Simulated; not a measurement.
Question: La₃Tl (Cu3Au type, Pm-3m) is relaxed with DFT-r²SCAN with PAW potentials. What lattice parameters of the conventional cell result?

Answer: a = 5.073 Å.

The first step of the workflow began from a Materials Project structure, measured or hypothetical; the Crystallography Open Database files this formula in space group No. 221, but the cells were not matched. Whether it is the stable phase at ambient conditions was not checked. The cell was relaxed with r²SCAN under the symmetry of its start; whether a distortion lowers the energy is not shown. Spin order of the final state: ferromagnetic, the only order run, not a proven ground state. Other orbital occupations within this spin state were not tried. Scalar-relativistic: spin–orbit coupling is off unless named, which matters more the heavier the elements.

Potentials: the later of the program's two PAW sets.
